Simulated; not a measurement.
A starting guess for Cu:

```yaml
crystal:
  lattice:
    - [0.00000, 1.80500, 1.80500]
    - [1.80500, 0.00000, 1.80500]
    - [1.80500, 1.80500, 0.00000]
  atoms:
    - { symbol: Cu, position: [0.00000, 0.00000, 0.00000] }
```

Q: What pressure does DFT-r²SCAN with PAW potentials find here?

A: -3.9 GPa.

Q: Cell and atoms are relaxed under the start's symmetry. What changes?

A: The volume shrinks by 2.5 % and the energy changes by -4 meV/atom; space group Fm-3m. Structure at the end of this first relaxation, on a 16×16×16 k-mesh:
```yaml
crystal:
  lattice:
    - [0.00000, 1.78996, 1.78996]
    - [1.78996, 0.00000, 1.78996]
    - [1.78996, 1.78996, 0.00000]
  atoms:
    - { symbol: Cu, position: [0.00000, 0.00000, 0.00000] }
```

The cell was relaxed with r²SCAN under the symmetry of its start. The run is not spin-polarised.

Potentials: the earlier of the program's two PAW sets. The files were generated under PBE; for other functionals the program regenerates the frozen cores, and for LDA and PBEsol the local potential too.
